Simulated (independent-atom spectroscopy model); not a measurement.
Simulated: refractive index n = 1 − δ + i β from Henke atomic scattering factors, independent atoms; the tables cover 30 eV to 30 keV.

The intended calculation: LaSmO₃, density 6.846 g/cm³, photon energy 2293.2 eV.

**Question.** This was typed. What does the program do?

```yaml
formula: La3SmO
density: 6.846   # g/cm3
photon_energy: 2293.2   # eV
```

**Answer.** It runs and returns δ = 2.014e-04, β = 5.793e-05. The atom counts were typed in reverse order, La₃SmO for LaSmO₃. The sound input gives δ = 2.108e-04 and β = 5.617e-05.
